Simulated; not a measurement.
# MgO and its competing phases

Method: DFT PBE, scalar-relativistic, plane waves, PAW. Settings: cutoff 420 eV, Γ-centred meshes spaced at most about 0.3 Å⁻¹ (2π included), Gaussian smearing. No spin polarisation.

Energies over the elements count from the elements' standard structures at the same level (O₂ as a molecule), with no fitted energy shifts.

Temperature and zero-point effects are left out.

The competitors are the elements and 2 reference phases of this chemical system (from databases or known types: MgO, MgO2), relaxed at the same level; other known phases may be missing.

The candidate was reached from: 3-connected net, two elements alternating.

```cif
data_structure
_symmetry_space_group_name_H-M 'P4_132'
_symmetry_Int_Tables_number 213
_cell_length_a 5.3926
_cell_length_b 5.3926
_cell_length_c 5.3926
_cell_angle_alpha 90.000
_cell_angle_beta 90.000
_cell_angle_gamma 90.000
_cell_volume 156.82
loop_
_atom_site_label
_atom_site_type_symbol
_atom_site_symmetry_multiplicity
_atom_site_Wyckoff_symbol
_atom_site_fract_x
_atom_site_fract_y
_atom_site_fract_z
_atom_site_occupancy
Mg1 Mg 4 b 0.87500 0.87500 0.87500 1
O1 O 4 a 0.37500 0.37500 0.37500 1
```

Question: Is it stable, and against what?

Answer: Not the lowest form: another structure of the same formula lies lower. Its formation energy is -2.176 eV/atom. The lowest competing phase at this composition is this:

| phase | space group | source | share of atoms | ΔE_f (eV/atom) |
| --- | --- | --- | --- | --- |
| MgO | Fm-3m (No. 225) | Materials Project | 1.0000 | -2.685 |

The candidate lies 0.51 eV/atom above this phase. The candidate matches no cell in the subsets of the Crystallography Open Database and the Materials Project at hand. The margin is far too high for a likely synthesis.
